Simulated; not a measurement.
In PBE+D3(BJ) in a plane-wave PAW code, Tb in the hexagonal phase (P6_3/mmc; Tb on 4f, Tb on 2b) relaxes to a = 3.489 Å, c = 16.994 Å.

Electronic character: metallic (no gap). The magnetic state found is ferrimagnetic.

The workflow started from a Materials Project entry (that database holds measured and hypothetical structures alike). Its sites differ from those of the usual phase in this space group: another stacking or structure type. Symmetry was held in the PBE+D3(BJ) relaxation; whether a distortion lowers the energy is not shown. Magnetic state: ferrimagnetic, the only order run, not a proven ground state. Caveat: open 4f shells can settle in a state that is not the lowest. No Hubbard U is applied. The pairwise dispersion correction was not fitted to metals. Axis ratios of metals converge slowly with the k-mesh, so a and c are less sure than the volume. Spin–orbit coupling is left out wherever it is not named.

Potentials: the later of the program's two PAW sets.
